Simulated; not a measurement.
One crystal and one scan (energy against volume) at two levels, PBE (plane waves to 420 eV, PAW, scalar-relativistic) and r2SCAN (plane waves to 500 eV, PAW, scalar-relativistic), each from its own relaxed cell and on its own mesh.

The crystal is Cs2SnI6 (K2PtCl6 type, space group Fm-3m); the cell is scaled evenly about its relaxed volume V₀.

E stands for the smeared free energy. Cs2SnI6 was relaxed with its symmetry unable to fall. Spin-orbit coupling is left out, though I is heavy.

```csv
quantity,run 1,run 2
Lattice constant a (Å),11.84,12.03
"Band gap of the relaxed cell, no spin-orbit coupling (eV)",0.46,0.25
Bulk modulus B₀ (third-order Birch-Murnaghan fit) (GPa),10.1,7.0
```

Task: Which run is which level?

Result: Run 2 is PBE, run 1 is r2SCAN. PBE gives the higher value for: lattice constant a. PBE gives the lower value for: band gap of the relaxed cell, no spin-orbit coupling; bulk modulus B₀.

(A scan under strain: stresses follow from slopes of the energy per volume, elastic moduli from its curvatures.)
